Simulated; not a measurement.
Suppose ZrNbB4 takes space group C2/m (No. 12), with Zr on 2a; Nb on 2d; B on 4i and 4f.

These are results of DFT PBE, scalar-relativistic, plane waves, PAW, not measurements. Cutoff 420 eV, Γ-centred mesh, Gaussian smearing, no spin polarisation.

The zero of energy is the elements' standard structures at the same level; no fitted shifts are applied.

Q: Give the relaxed lattice parameters and positions.

A:

Space group C2/m (No. 12). a = 8.944 Å, b = 3.225 Å, c = 5.667 Å, α = 90.00°, β = 129.03°, γ = 90.00°
| atom | site | symmetry | x | y | z |
| --- | --- | --- | --- | --- | --- |
| Zr | 2a | 2/m | 0.0000 | 0.0000 | 0.0000 |
| Nb | 2d | 2/m | 0.0000 | 0.5000 | 0.5000 |
| B | 4i | m | 0.7506 | 0.0000 | 0.0683 |
| B | 4f | -1 | 0.7500 | 0.7500 | 0.5000 |

Zr is surrounded by 10 B at 2.39–2.58 Å, 2 Zr at 3.22 Å, 4 Nb at 3.26 Å, 4 B at 3.30 Å and 2 Nb at 3.47 Å; Nb is surrounded by 10 B at 2.38–2.59 Å, 2 Nb at 3.22 Å, 4 Zr at 3.26 Å, 4 B at 3.29 Å and 2 Zr at 3.47 Å; around B on a site of symmetry m lie 2 B at 1.79 Å, 3 Zr at 2.49–2.58 Å, 3 Nb at 2.51–2.59 Å and 2 B at 2.58 Å; B on a site of symmetry -1 is surrounded by 2 B at 1.61 Å, 2 Nb at 2.38 Å and 2 Zr at 2.39 Å. Another local minimum with the same sites may exist.

Q: And its energy and gap?

A: The energy over the elements is −0.30 eV/atom. The gap on the 14×14×8 mesh of the 6-atom cell is 0 eV (a metal). It lies below the elements, which doesn't yet make it stable against other compounds or structures.

The last run used Gaussian smearing of 0.10 eV. Symmetry constrained the relaxation, so the result can be a saddle point.

Wall-clock times with 6 atoms in the input, where recorded: PBE single point (2 runs), 1.5 to 5 s each; PBE cell relaxation (2 runs), 29 to 69 s each. They ran on 4 threads of Arm Neoverse V1. Launch command: `dft run input.yaml --threads 4 --pin off --max-ram 8192MiB --backend cpu --events-out ev --progress --plain --runs-dir out`. Each time covers all that its run computed. The hosts were shared, so the times are rough. The program was a development build.
